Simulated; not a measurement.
Q: Monolayer HfN4Si2 (MA2Z4 (octahedral core, outer Z over the far inner Z)-type, P-3m1 in the vacuum cell, 7 atoms) is relaxed with r²SCAN+D4 in a plane-wave PAW code. What in-plane lattice and thickness result?

A: a = 3.023 Å; 6.84 Å between the outermost nuclei.

Valence-band maximum: at Γ. Conduction-band minimum: at M. Ionisation potential (Kohn–Sham): 6.51 eV. Electron affinity (Kohn–Sham): 5.00 eV. Electron effective mass with spin–orbit coupling, in the valley at M: 0.20 across the Γ–M line, 1.1 along it (mₑ). Hole effective mass with spin–orbit coupling, in the valley at Γ: 0.47 mₑ. Gap with spin–orbit coupling: 1.48 eV. HSE06 ionisation potential: 7.06 eV. Bader charges: N -2.33 to -1.99, Si +3.13, Hf +2.38 e.

The layer was typed in or built on a layer type; whether it exists free-standing was not checked. The r²SCAN+D4 relaxation kept the symmetry of its start; whether a distortion lowers the energy is not shown. No spin polarisation was allowed. Scalar-relativistic: spin–orbit coupling is off unless named, which matters more the heavier the elements.

Potentials: the later of the program's two PAW sets.
